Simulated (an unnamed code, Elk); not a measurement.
# Core holes on Ag in AgCl

```
CELL_PARAMETERS angstrom
0.00000 2.73500 2.73500
2.73500 0.00000 2.73500
2.73500 2.73500 0.00000
ATOMIC_POSITIONS crystal
Ag 0.00000 0.00000 0.00000
Cl 0.50000 0.50000 0.50000
```

The cell is entry 9008597 of the Crystallography Open Database, unrelaxed; the entry departs somewhat from later or room-temperature determinations.

Level of theory: DFT with PBE, scalar-relativistic, in Elk 11.2.3 (with local patches); a Γ-centred 7×7×7 k mesh, Fermi–Dirac smearing of 0.027 eV, R·Kmax = 7, lmax = 8, sphere radii Ag 2.65, Cl 2.25 bohr, no spin polarisation. all-electron APW+lo with Dirac cores.

The Elk basis is close to the shipped one, so empty levels can be off by a tenth of an eV or more.

Part or all of an electron is taken from a core state of atom 1 (Ag) and put into the lowest empty bands, so the cell stays neutral. The hole repeats at 3.9 Å and is shared by both spins, which makes its energy higher than that of a spin-polarised hole, most of all for deep s shells.

```json
{"hole": "0.50 in 3d5/2", "ground-state level below the valence top (eV)": "350.47", "ΔE per electron (eV)": "359.75", "level below the new Fermi level (eV)": "366.75", "valence charge drawn into the sphere (e)": "?"}
{"hole": "1.00 in 3d5/2", "ground-state level below the valence top (eV)": "350.47", "ΔE per electron (eV)": "366.66", "level below the new Fermi level (eV)": "380.66", "valence charge drawn into the sphere (e)": "0.813"}
{"hole": "1.00 in 3d3/2", "ground-state level below the valence top (eV)": "356.70", "ΔE per electron (eV)": "373.08", "level below the new Fermi level (eV)": "387.28", "valence charge drawn into the sphere (e)": "0.814"}
```

Question: Give the missing entry: row "0.50 in 3d5/2", column "valence charge drawn into the sphere (e)".

Answer: 0.417.

Question: What spin–orbit splitting do the two whole holes give?

Answer: 6.42 eV, against 6.23 eV between the ground-state levels.

Question: What does the unnamed code give on PAW files with a hole dataset, in the same cell and mesh (cutoff 420 eV, files made under PBE, valence without spin)?

Answer: 3p 566.72 eV, 2p 3398.27 eV, 3d 368.50 eV. For p, d and f shells these are weighted means of the spin–orbit lines, which lie above the line of higher j. The two programs treat the hole's spin and the core's relativity in different ways, so their absolute values needn't agree.

Question: Replace the atom by Cd (the equivalent core). How alike is the screening?

Answer: The sphere gains 0.839 e over the ground state, against 0.813 e of valence charge with the whole hole.

The f density of states in the atom's sphere (states/eV, from each run's Fermi level), which dipole absorption from the hole's shell reaches:

```csv
E (eV),ground state,whole hole,Z+1
-1.0,0.003,0.000,0.000
-0.5,0.001,0.001,0.001
0.0,0.000,0.002,0.001
0.5,0.000,0.003,0.002
1.0,0.000,0.002,0.002
1.5,0.000,0.000,0.000
2.0,0.000,0.004,0.003
2.5,0.000,0.009,0.007
3.0,0.001,0.009,0.009
3.5,0.002,0.008,0.008
4.0,0.004,0.026,0.014
4.5,0.002,0.029,0.034
5.0,0.000,0.011,0.017
5.5,0.005,0.007,0.008
6.0,0.009,0.005,0.005
6.5,0.009,0.003,0.003
7.0,0.009,0.005,0.003
7.5,0.033,0.011,0.008
8.0,0.022,0.016,0.013
8.5,0.011,0.022,0.019
9.0,0.007,0.014,0.018
9.5,0.005,0.019,0.011
```

Wall time of the runs with 2 atoms in the input: unnamed code (2 runs), 1.5 to 2.3 s each. They ran on one thread of Intel Xeon 6975P-C (Granite Rapids). Each time covers all that its run computed. The hosts were shared, so the times are rough. The unnamed code was a development build.
